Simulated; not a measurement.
Li2S:
```
Li2S
1.0
    0.00000     2.78365     2.78365
    2.78365     0.00000     2.78365
    2.78365     2.78365     0.00000
Li S
2 1
Cartesian
  1.39182   1.39182   1.39182
  4.17547   4.17547   4.17547
  0.00000   0.00000   0.00000
```

Relaxed with LDA. Special points in fractions of this cell's reciprocal vectors: Γ (0.000, 0.000, 0.000); X (0.500, 0.000, 0.500); U (0.625, 0.250, 0.625); K (0.375, 0.375, 0.750); L (0.500, 0.500, 0.500); W (0.500, 0.250, 0.750).

### Question
List the band energies nearest the valence-band maximum at these points for plane-wave PAW LDA.

### Answer
In eV from the valence-band maximum; about four levels below and three above (degenerate sets whole), none deeper than 8.9 eV; points with the same levels are listed once.

```csv
k,below,above
Γ,0.00 0.00 0.00,4.42 6.02 6.02 6.02
X,-2.34 -1.61 -1.61,3.12 7.13 11.33 11.33
U,-2.32 -2.14 -1.31,4.42 8.15 9.61
L,-3.17 -0.58 -0.58,6.25 6.39 6.39
W,-2.02 -2.00 -2.00,5.40 7.27 8.99 8.99
```

Space group Fm-3m (anti-fluorite). The LDA relaxation kept the symmetry of its start.

Potentials: the later of the program's two PAW sets.
